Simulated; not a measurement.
ScP$_{4}$Si$_{2}$:
```
CELL_PARAMETERS angstrom
      3.56619     0.00000     0.00000
     -1.78309     3.08841     0.00000
      0.00000     0.00000    45.00000
ATOMIC_POSITIONS crystal
  P  0.33333 0.66667 0.39444
  Si 0.66667 0.33333 0.41599
  P  0.66667 0.33333 0.46503
  Sc 0.00000 0.00000 0.50000
  P  0.33333 0.66667 0.53497
  Si 0.33333 0.66667 0.58401
  P  0.66667 0.33333 0.60556
```
Free-standing layer in the xy plane with vacuum along z and no interaction between images.

Relaxed with r²SCAN+D4.

**Question.** All from plane-wave PAW r²SCAN+D4, unless another level is named. Give the electronic character.

**Answer.** metallic.

**Question.** What about the work function?

**Answer.** 5.83 eV.

Space group P-3m1 (MA2Z4 (octahedral core, outer Z over the far inner Z)-type). The layer was typed in or built on a layer type; whether it exists free-standing was not checked. The r²SCAN+D4 relaxation kept the symmetry of its start; its stability against distortions is not shown here. The workflow began spin-polarised and lost its moments. The cell computed holds one Sc atom, so antiferromagnetic order between Sc atoms was not within reach.

Potentials: the later of the program's two PAW sets.
